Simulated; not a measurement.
ZrS2:
```
ZrS2
1.0
    3.63504     0.00000     0.00000
   -1.81752     3.14804     0.00000
    0.00000     0.00000     5.71961
Zr S
1 2
Cartesian
  0.00000   0.00000   0.00000
  1.81752   1.04935   4.25938
  0.00000   2.09869   1.46023
```

Tensor components refer to the Cartesian frame of this cell.

Problem. Give the high-frequency dielectric tensor and the Born effective charge tensors of the independent atoms from DFPT, DFT-PBE+D3(BJ) with PAW potentials.

Solution. 
ε∞:
```
11.9  0.00  0.00
0.00  11.9  0.00
0.00  0.00  6.52
```
Z* of atom 1 (Zr), rows: field, columns: displacement, in e:
```
6.95  0.00  0.00
0.00  6.95  0.00
0.00  0.00  2.10
```
Z* of atom 2 (S), rows: field, columns: displacement, in e:
```
-3.47   0.00   0.00
 0.00  -3.47   0.00
 0.00   0.00  -1.05
```

Static charges for comparison (Bader): Zr1 +2.06, S2 -1.03 e. Born charges measure polarisation by displacement and can exceed these by far.

Space group P-3m1 (CdI2 type). The cell was relaxed with PBE+D3(BJ) under the symmetry of its start; phonons on a q-mesh show no instability. No spin polarisation was allowed. Scalar-relativistic: spin–orbit coupling is off unless named, which matters more the heavier the elements.

Potentials: the later of the program's two PAW sets.
